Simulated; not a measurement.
Y$_{2}$F$_{2}$N:
```xyz
5
Lattice="3.4634 0.0000 0.0000 -1.7317 2.9994 0.0000 0.0000 0.0000 37.0000" Properties=species:S:1:pos:R:3 pbc="T T F"
F      0.0000     1.9996    15.9186
Y      1.7317     0.9998    17.1693
N      0.0000     0.0000    18.5000
Y      0.0000     1.9996    19.8307
F      1.7317     0.9998    21.0814
```
The layer is periodic in x and y and isolated along z.

Relaxed with PBE. Special points in fractions of this cell's reciprocal vectors: Γ (0.000, 0.000, 0.000); M (0.500, 0.000, 0.000); K (0.333, 0.333, 0.000).

Task: List the band energies nearest the Fermi level at these points for PBE (plane waves, PAW).

Result: In eV from the Fermi level; about four levels below and three above (degenerate sets whole), none deeper than 8.9 eV; … stands for higher levels left out; points with the same levels are listed once.

```csv
k,below,above
Γ,-7.30 -7.30 -4.54 -3.64 -3.64,1.03 1.32 1.32
M,-4.59 -3.94 -3.69 -1.02,2.24 …
K,-7.10 -7.10 -4.37 -4.37 -3.95,1.23 1.66 1.66
```

Space group P-3m1 (M2XT2 MXene (fcc sites)-type). The layer was typed in or built on a layer type; whether it exists free-standing was not checked. The PBE relaxation kept the symmetry of its start; its stability against distortions is not shown here. The workflow began spin-polarised and lost its moments. Spin–orbit coupling is left out wherever it is not named.

Potentials: the later of the program's two PAW sets.
